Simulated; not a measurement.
CaTiO₃ in space group R3c (No. 161; Ca on 6a, Ti on 6a, O on 18b) at seven volumes, PBEsol in a plane-wave PAW code, shape and atoms relaxed at each. One row is withheld.

```tsv
V (Å³/atom)	P (GPa)	gap on the k-mesh (eV)
10.206	?	?
10.542	10.90	2.68
10.879	4.85	2.76
11.215	0.00	2.85
11.552	-3.83	2.96
11.888	-6.76	3.09
12.225	-8.97	3.20
```

Problem. Fit the shown pressures and predict the withheld one.

Solution. P = (3/2)B₀(x^(7/2) − x^(5/2))[1 + (3/4)(B′ − 4)(x − 1)] with x = (V₀/V)^(2/3). Least squares on the six rows gives V₀ = 11.214 Å³/atom, B₀ = 142 GPa, B′ = 7.09. At V = 10.206, x = 1.0648 and P = 18.58 GPa. The run itself gave 18.35 GPa.

Problem. Do the same for the gap.

Solution. A parabola in y = ln(V/V₀) gives E_g = 2.85 + (3.4)y + (8)y² eV; at y = -0.0942 that is 2.61 eV. The run gave 2.48 eV, so one smooth curve does not hold; the edges may move to other bands or points.

The start of the workflow was typed in or built on a structure type; neither database checked (COD, Materials Project) lists it. COD files the formula under space group No. 11, 62, 65, 140, 221, so this cell is another polymorph or a model. Its standing as an ambient phase is unchecked. The cell was relaxed with PBEsol under the symmetry of its start; phonons on a q-mesh show no instability. The workflow began spin-polarised and lost its moments.

Potentials: the later of the program's two PAW sets.
